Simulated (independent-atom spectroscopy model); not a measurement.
# NaErCu₂F₈: ion backscattering

Material: NaErCu₂F₈, density 5.129 g/cm³ (from a DFT-relaxed cell). Calculated for a thin film: kinematic factor at the mean atomic weight, Rutherford cross section in the laboratory frame with L'Ecuyer screening, area = atoms × cross section. Energy loss, isotope splitting and nuclear resonances are left out, resolution is ideal, and atoms about as light as the ion give no peak.

Conditions: 2.3 MeV ⁴He ions, scattering angle 150°.

```tsv
energy (keV)	assignment	relative intensity	kinematic factor	cross section (b/sr)
1035	F	13.1	0.4498	0.0842
1193	Na	2.5	0.5185	0.129
1818	Cu	36.5	0.7903	0.936
2103	Er	100.0	0.9145	5.14
```
